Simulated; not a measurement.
Here is an unrelaxed guess for ZrPbO₃.

```
Zr Pb O
1.0
     4.41885    0.00000    0.00000
    -2.20942    3.82683    0.00000
     0.00000    0.00000    5.42290
Zr Pb O
1 1 3
Direct
  0.00000 0.00000 0.50000
  0.00000 0.00000 0.00000
  0.50000 0.00000 0.50000
  0.00000 0.50000 0.50000
  0.50000 0.50000 0.50000
```

These are results of DFT PBE, scalar-relativistic, plane waves, PAW, not measurements. Plane waves to 420 eV, a k mesh through Γ of 6×6×4 on the computed 5-atom cell and Gaussian smearing (0.10 eV); no spin polarisation.

Energies over the elements count from the elements' standard structures at the same level (O₂ as a molecule), with no fitted energy shifts.

**Question.** What does a single point on this coarse mesh give?

**Answer.** The pressure is 2.8 GPa (the mean over three directions, positive in compression), the largest force is 0.00 eV/Å (symmetry fixes the atoms), and the energy is −0.58 eV/atom against the elements. The shortest distance is 2.21 Å.

**Question.** How much does it gain on relaxing, and where does it end?

**Answer.** Relaxing gains about 0.23 eV/atom (the start's value is from the coarse mesh, so the gain is rough) in 15 ionic steps and ends at −0.82 eV/atom on the finer mesh. The symmetry stays P6/mmm (No. 191). The volume per atom grows by 10.8 %, from 18.3 to 20.3 Å³. The shortest distance goes from 2.21 Å (Zr–O and O–O) to 2.12 Å (Zr–O and O–O). The ratio c/a of the conventional cell changes by a factor of 1.25. Conventional cell: a = 4.246 Å, c = 6.507 Å. Zr is surrounded by 6 O at 2.12 Å and 2 Pb at 3.25 Å; Pb has 2 Zr at 3.25 Å; O has 2 Zr at 2.12 Å and 4 O at 2.12 Å.

The last run used a 12×12×6 mesh (in the run's order of axes) for its 5-atom cell and Gaussian smearing of 0.10 eV. Spin–orbit coupling, which can matter for Pb, is left out. The relaxation can't lower the symmetry of the start. A structure relaxed within its symmetry needn't be a true minimum. Another cell of ZrPbO3 relaxed alike, in R3m, lies 1.65 eV/atom lower, so this cell isn't the stable form at this level.

Wall times with 5 atoms in the input, where recorded: PBE single point (2 runs), 3.8 to 23 s each; PBE cell relaxation (3 runs), 35 to 87 s each. They ran on one thread of Arm Neoverse V2. Launch command: `dft run input.yaml --threads 1 --pin off --max-ram 2560MiB --backend cpu --events-out ev --progress --plain --runs-dir out`. This isn't a like-for-like benchmark. The hosts were shared with other jobs. The program was a development build.
